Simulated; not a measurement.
LaSi2Ni2:
Space group I4/mmm (No. 139); a = 4.1200 Å, b = 4.1200 Å, c = 9.6895 Å, α = 90.00°, β = 90.00°, γ = 90.00°

```
atom  site  symmetry       x       y       z
----  ----  --------  ------  ------  ------
La      2a     4/mmm  0.0000  0.0000  0.0000
Si      4e       4mm  0.0000  0.0000  0.3670
Ni      4d      -4m2  0.0000  0.5000  0.2500
```
(The calculation used a cell of 5 atoms; values per cell refer to that cell.)

Relaxed with PBE.

Question: Which orbitals make up the states near the Fermi level in PBE in a plane-wave PAW code?

Answer: Within 0.5 eV of the Fermi level: Ni 3d 49 %, Si 3p 22 %, La 5d 19 %. Projections are on Löwdin-orthogonalised atomic valence shells; empty p or d shells of many metals are not among them.

Question: Tabulate the density of states.

Answer: States/eV per cell of 5 atoms, in 0.25 eV bins, energy from the Fermi level.

| E (eV) | total | Ni 3d | La 4f | Si 3p |
|---|---|---|---|---|
| -7.85 | 1.05 | 0.06 | 0.00 | 0.13 |
| -7.60 | 1.57 | 0.11 | 0.00 | 0.20 |
| -7.35 | 1.50 | 0.12 | 0.01 | 0.20 |
| -7.10 | 1.37 | 0.13 | 0.01 | 0.17 |
| -6.85 | 1.23 | 0.14 | 0.01 | 0.15 |
| -6.60 | 0.62 | 0.10 | 0.01 | 0.06 |
| -6.35 | 0.07 | 0.02 | 0.00 | 0.00 |
| -6.10 | 0.00 | 0.00 | 0.00 | 0.00 |
| -5.85 | 0.00 | 0.00 | 0.00 | 0.00 |
| -5.60 | 0.00 | 0.00 | 0.00 | 0.00 |
| -5.35 | 0.00 | 0.00 | 0.00 | 0.00 |
| -5.10 | 0.15 | 0.03 | 0.00 | 0.07 |
| -4.85 | 1.55 | 0.26 | 0.01 | 0.73 |
| -4.60 | 2.89 | 0.51 | 0.02 | 1.39 |
| -4.35 | 2.41 | 0.48 | 0.02 | 1.14 |
| -4.10 | 2.52 | 0.64 | 0.02 | 1.15 |
| -3.85 | 2.11 | 0.70 | 0.01 | 0.89 |
| -3.60 | 1.70 | 0.65 | 0.01 | 0.65 |
| -3.35 | 3.24 | 1.49 | 0.02 | 1.19 |
| -3.10 | 7.09 | 3.77 | 0.03 | 2.32 |
| -2.85 | 6.90 | 3.79 | 0.04 | 2.24 |
| -2.60 | 9.80 | 6.87 | 0.06 | 1.92 |
| -2.35 | 8.08 | 6.05 | 0.05 | 1.29 |
| -2.10 | 7.70 | 6.53 | 0.04 | 0.49 |
| -1.85 | 13.76 | 12.07 | 0.06 | 0.61 |
| -1.60 | 13.74 | 12.48 | 0.07 | 0.52 |
| -1.35 | 3.74 | 3.02 | 0.02 | 0.37 |
| -1.10 | 3.57 | 1.87 | 0.03 | 0.74 |
| -0.85 | 2.41 | 1.20 | 0.04 | 0.51 |
| -0.60 | 3.39 | 1.89 | 0.05 | 0.68 |
| -0.35 | 6.61 | 3.77 | 0.07 | 1.30 |
| -0.10 | 4.91 | 2.35 | 0.08 | 1.16 |
| 0.15 | 2.95 | 1.21 | 0.09 | 0.69 |
| 0.40 | 2.22 | 0.76 | 0.11 | 0.54 |
| 0.65 | 1.96 | 0.57 | 0.14 | 0.51 |
| 0.90 | 1.67 | 0.42 | 0.16 | 0.45 |
| 1.15 | 1.11 | 0.26 | 0.13 | 0.32 |
| 1.40 | 1.16 | 0.23 | 0.20 | 0.30 |
| 1.65 | 1.71 | 0.26 | 0.48 | 0.37 |
| 1.90 | 3.25 | 0.42 | 0.97 | 0.52 |
| 2.15 | 3.42 | 0.30 | 1.55 | 0.47 |
| 2.40 | 5.98 | 0.31 | 3.93 | 0.42 |
| 2.65 | 10.45 | 0.26 | 8.53 | 0.31 |
| 2.90 | 25.08 | 0.27 | 23.35 | 0.20 |
| 3.15 | 7.17 | 0.21 | 5.72 | 0.19 |

The workflow started from a Materials Project entry (that database holds measured and hypothetical structures alike); the Crystallography Open Database files this formula in space group No. 139, but the cells were not matched. Whether it is the stable phase at ambient conditions was not checked. Symmetry was held in the PBE relaxation; whether a distortion lowers the energy is not shown. No spin polarisation was allowed. Scalar-relativistic: spin–orbit coupling is off unless named, which matters more the heavier the elements.

Potentials: the later of the program's two PAW sets.
